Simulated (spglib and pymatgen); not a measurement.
## LuBrO: one structure

```
CELL_PARAMETERS angstrom
      3.72589     0.00000     0.00000
      0.00000     3.72589     0.00000
      0.00000     0.00000     8.74631
ATOMIC_POSITIONS crystal
  Lu 0.00000 0.50000 0.37604
  Lu 0.50000 0.00000 0.62396
  Br 0.50000 0.00000 0.18643
  Br 0.00000 0.50000 0.81357
  O  0.00000 0.00000 0.50000
  O  0.50000 0.50000 0.50000
```

Q: Convert this structure to an XYZ file.

A: 
```xyz
6
Lattice="3.7259 0.0000 0.0000 0.0000 3.7259 0.0000 0.0000 0.0000 8.7463" Properties=species:S:1:pos:R:3 pbc="T T T"
Lu     0.0000     1.8629     3.2890
Lu     1.8629     0.0000     5.4573
Br     1.8629     0.0000     1.6306
Br     0.0000     1.8629     7.1157
O      0.0000     0.0000     4.3732
O      1.8629     1.8629     4.3732
```

Coordinates from mp-973981 of the Materials Project (computed, not measured). Analysis: spglib and pymatgen, 0.01 Å.
